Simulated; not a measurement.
Property card for GaP

GaP:
```cif
data_Ga4P4
_chemical_formula_sum 'P4 Ga4'
_space_group_name_H-M_alt 'Fm-3m'
_space_group_IT_number 225
_space_group_name_Hall '-F 4 2 3'
_cell_length_a 5.11793
_cell_length_b 5.11793
_cell_length_c 5.11793
_cell_angle_alpha 90.000
_cell_angle_beta 90.000
_cell_angle_gamma 90.000
loop_
_atom_site_label
_atom_site_type_symbol
_atom_site_symmetry_multiplicity
_atom_site_Wyckoff_symbol
_atom_site_fract_x
_atom_site_fract_y
_atom_site_fract_z
_atom_site_occupancy
P1 P 4 a 0.00000 0.00000 0.00000 1
Ga1 Ga 4 b 0.50000 0.50000 0.50000 1
```
(The calculation used a cell of 2 atoms; values per cell refer to that cell.)

Space group Fm-3m (No. 225), rock salt; conventional cell a = b = c = 5.118 Å, α = β = γ = 90.00°.

Method: the unnamed program at the r²SCAN level (PAW). Structure relaxed to zero pressure with the same functional. Other levels are named where they apply.

### Cell and energy

| Item | Value |
|---|---|
| Volume per atom | 16.76 Å³ |
| Density | 4.99 g/cm³ |
| Formation energy from the elements (no fitted shifts) | -0.030 eV/atom |

### Electronic structure

| Quantity | Value |
|---|---|
| Electronic character | metallic (no gap) |
| Density of states at the Fermi level | 0.55 states/eV per atom (mean over ±0.08 eV) |

### Mechanics

| Property | Result |
|---|---|
| Bulk modulus (Birch–Murnaghan fit) | 98.9 GPa |
| Pressure derivative B′ | 4.5 |
| Elastic constants (relaxed ions, GPa) | C11 = 179, C12 = 58.4, C44 = 31.3 |
| Mechanical stability | stable (all eigenvalues of C positive) |
| Hill bulk and shear moduli | 98.6 and 40.8 GPa |
| Young's modulus | 108 GPa |
| Poisson's ratio | 0.32 |
| Debye temperature from the elastic constants | 373 K |

The cell is a constructed one: a structure type filled with these elements; neither database checked (COD, Materials Project) lists it. It is not the phase usual at ambient conditions (space group No. 216). The r²SCAN relaxation kept the symmetry of its start; its stability against distortions is not shown here. As this level gives no gap, shear constants depend on the k-mesh and smearing (Fermi–Dirac, 0.1 eV here). The references are the lowest solids computed at this level, not always the standard phases. Scalar-relativistic: spin–orbit coupling is off unless named, which matters more the heavier the elements.

Potentials: the later of the program's two PAW sets.
